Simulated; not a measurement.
Relaxed-ion elastic tensor of B$_{2}$O$_{3}$ in space group P3_121 (No. 152; B on 6c, O on 6c, O on 3a) in GPa (Voigt order), DFT-PBEsol with PAW potentials; density 2.53 g/cm³, 9.14 Å³ per atom.

```
  159   41.6    5.2  -10.4    0.0    0.0
 41.6    159    5.2   10.4    0.0    0.0
  5.2    5.2   49.8    0.0    0.0    0.0
-10.4   10.4    0.0   41.5    0.0    0.0
  0.0    0.0    0.0    0.0   41.5  -10.4
  0.0    0.0    0.0    0.0  -10.4   58.8
```

Q: Is the crystal mechanically stable?

A: Yes: the smallest eigenvalue of C is 36.6 GPa.

Q: Work out the Voigt, Reuss and Hill averages.

A: K_V = 52.5, K_R = 35.6, K_H = 44.0; G_V = 49.5, G_R = 42.5, G_H = 46.0 GPa.

Q: Give Young's modulus, Poisson's ratio, Pugh's ratio and the universal anisotropy index.

A: E = 9KG/(3K + G) = 102 GPa; ν = 0.11; K/G = 0.96 (brittle by the Pugh limit of 1.75); A_U = 5G_V/G_R + K_V/K_R − 6 = 1.29.

Q: Estimate the sound speeds and the Debye temperature.

A: v_l = √((K + 4G/3)/ρ) = 6450 m/s, v_t = √(G/ρ) = 4260 m/s, mean 4660 m/s; Θ = (h/k)(3n/4πV)^(1/3) v_m = 664 K.

Q: How much does each axis shrink under pressure?

A: Linear compressibilities β_i = Σ_j S_ij (j = 1 to 3): x 4.5, y 4.5, z 19 per TPa.

The workflow started from a Materials Project entry (that database holds measured and hypothetical structures alike); the Crystallography Open Database files this formula in space group No. 152, but the cells were not matched. Its standing as an ambient phase is unchecked. The cell was relaxed with PBEsol under the symmetry of its start; phonons on a q-mesh show no instability.

Potentials: the earlier of the program's two PAW sets. The files were generated under PBE; for other functionals the program regenerates the frozen cores, and for LDA and PBEsol the local potential too.
